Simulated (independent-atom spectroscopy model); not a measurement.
Line intensities are computed for a thin foil, without absorption or detector efficiency. Only a fixed set of main lines is modelled (Kα, Kβ; from Sc Lℓ, Lη, Lα, Lβ1-4,6,15, Lγ1-3; from Gd Mα and Mβ, which are rough), and Siegbahn partners within 80 eV are merged at their weighted mean. Lines under 0.5 % are left out. Conditions: 300 keV beam, spectrum up to 20 keV.

Question: Every element of the compound shows at least one peak. Which elements are present, and in what ratio?

```
energy (keV)  relative intensity
       0.183                53.9
       2.253                 3.8
       2.382                 1.1
       2.558               100.0
       2.683                36.2
       2.755                 8.3
       2.763                0.68
       2.836                 5.5
       2.965                 2.0
       3.181                 1.4
      19.150                15.0
      19.279                28.5
```

In this model the signal per atom, relative to the largest, is 0.270 for the peak at 0.183, 1.00 for the peak at 2.558.

Answer: B₂Ru. Assignments: 0.183 B Kα1,2, 2.253 Ru Lℓ, 2.382 Ru Lη, 2.558 Ru Lα1,2, 2.683 Ru Lβ1, 2.755 Ru Lβ3,4, 2.763 Ru Lβ6, 2.836 Ru Lβ2,15, 2.965 Ru Lγ1, 3.181 Ru Lγ2,3, 19.150 Ru Kα2, 19.279 Ru Kα1. Intensity over signal per atom gives B 53.9/0.270 ≈ 200, Ru 100.0/1.00 ≈ 100, in the ratio 2 : 1.
